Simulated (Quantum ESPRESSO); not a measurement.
K$_{2}$NaGaF$_{6}$, space group Fm-3m (No. 225):

```yaml
crystal:
  lattice:
    - [0.00000, 4.20228, 4.20228]
    - [4.20228, 0.00000, 4.20228]
    - [4.20228, 4.20228, 0.00000]
  atoms:
    - { symbol: K, position: [0.75000, 0.75000, 0.75000] }
    - { symbol: K, position: [0.25000, 0.25000, 0.25000] }
    - { symbol: Na, position: [0.50000, 0.50000, 0.50000] }
    - { symbol: Ga, position: [0.00000, 0.00000, 0.00000] }
    - { symbol: F, position: [0.77074, 0.22926, 0.22926] }
    - { symbol: F, position: [0.22926, 0.77074, 0.77074] }
    - { symbol: F, position: [0.22926, 0.77074, 0.22926] }
    - { symbol: F, position: [0.77074, 0.22926, 0.77074] }
    - { symbol: F, position: [0.22926, 0.22926, 0.77074] }
    - { symbol: F, position: [0.77074, 0.77074, 0.22926] }
```
The cell comes from the Materials Project (a computed structure). It is K2NaGaF6 in Fm-3m; whether this form has been observed was not checked. Stability against distortions was not tested.

```
site  Wyckoff letter  site symmetry
----  --------------  -------------
K                  c           -43m
Na                 b           m-3m
Ga                 a           m-3m
F                  e            4mm
```

Cores are frozen. Against all-electron runs on small test molecules, this scheme's |Vzz| missed by −6 to +4 % (−29 % in KF) on F.

Where does symmetry force the field gradient to vanish or to be axial, and what does PBE PAW (JTH datasets; density from pw.x of a modified build of Quantum ESPRESSO, gradients reconstructed from it by a script) give?


| site | by symmetry | Vzz (a.u.) | η_Q |
|---|---|---|---|
| K | vanishes (cubic site) | 0 | – |
| Na | vanishes (cubic site) | 0 | – |
| Ga | vanishes (cubic site) | 0 | – |
| F | axial, η = 0 (an axis of order 3 or more) | 0.918 | 0.00 |
